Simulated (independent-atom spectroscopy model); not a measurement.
Electron backscattering and penetration of Mn₃Mo₃C

Material: Mn₃Mo₃C, density 8.506 g/cm³ (from a DFT-relaxed cell). Monte Carlo simulation with 6000 electron tracks, free-atom Dirac elastic cross sections and the Joy-Luo stopping power; no straggling, secondaries or channelling.

Input settings:

```yaml
task: "sem"
elements: ["Mn", "Mo", "C"]
counts: [3, 3, 1]
density: 8.506   # g/cm^3
beam_energy: [2, 15, 25]   # keV
tilt: 30   # deg
```

Beam tilt 30° from the normal.

```
beam (keV)  backscatter coefficient  mean exit energy / beam energy  depth holding 99 % of tracks (nm)  median deposition depth (nm)  radius holding 90 % of exits (nm)
         2                     0.36                            0.71                                 30                           8.6                                 16
        15                     0.37                            0.72                                650                           190                                380
        25                     0.38                            0.72                               1500                           450                                890
```

Run: 1.5 s of CPU time on 1 thread of Intel(R) Xeon(R) Processor @ 2.60GHz (shared host), peak memory 0.87 GiB.
